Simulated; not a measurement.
Relaxed-ion elastic tensor of SiOs (CsCl type, space group No. 221) in GPa (Voigt order), DFT-r²SCAN with PAW potentials; density 14.33 g/cm³, 12.65 Å³ per atom.

```csv
,1,2,3,4,5,6
1,627,163,163,0.0,0.0,0.0
2,163,627,163,0.0,0.0,0.0
3,163,163,627,0.0,0.0,0.0
4,0.0,0.0,0.0,103,0.0,0.0
5,0.0,0.0,0.0,0.0,103,0.0
6,0.0,0.0,0.0,0.0,0.0,103
```

Problem. Is the crystal mechanically stable?

Solution. Yes: the smallest eigenvalue of C is 103 GPa.

Problem. Work out the Voigt, Reuss and Hill averages.

Solution. K_V = 317, K_R = 317, K_H = 317; G_V = 155, G_R = 132, G_H = 144 GPa.

Problem. Give Young's modulus, Poisson's ratio, Pugh's ratio and the universal anisotropy index.

Solution. E = 9KG/(3K + G) = 374 GPa; ν = 0.30; K/G = 2.21 (ductile by the Pugh limit of 1.75); A_U = 5G_V/G_R + K_V/K_R − 6 = 0.84.

Problem. Estimate the sound speeds and the Debye temperature.

Solution. v_l = √((K + 4G/3)/ρ) = 5960 m/s, v_t = √(G/ρ) = 3170 m/s, mean 3540 m/s; Θ = (h/k)(3n/4πV)^(1/3) v_m = 452 K.

Problem. Give the Zener ratio and Young's modulus along [100], [110] and [111].

Solution. A = 2C44/(C11 − C12) = 0.44; 1/E = S11 − 2(S11 − S12 − S44/2)Γ with Γ = 0, 1/4, 1/3 gives 560, 319, 279 GPa.

Space group Pm-3m (CsCl type). The workflow started from a Materials Project entry (that database holds measured and hypothetical structures alike); the Crystallography Open Database copy checked does not list it. COD files the formula under space group No. 198. Whether it is the stable phase at ambient conditions was not checked. The r²SCAN relaxation kept the symmetry of its start; its stability against distortions is not shown here. No spin polarisation was allowed. As this level gives no gap, shear constants depend on the k-mesh and smearing (Fermi–Dirac, 0.1 eV here). Scalar-relativistic: spin–orbit coupling is off unless named, which matters more the heavier the elements.

Potentials: the later of the program's two PAW sets.
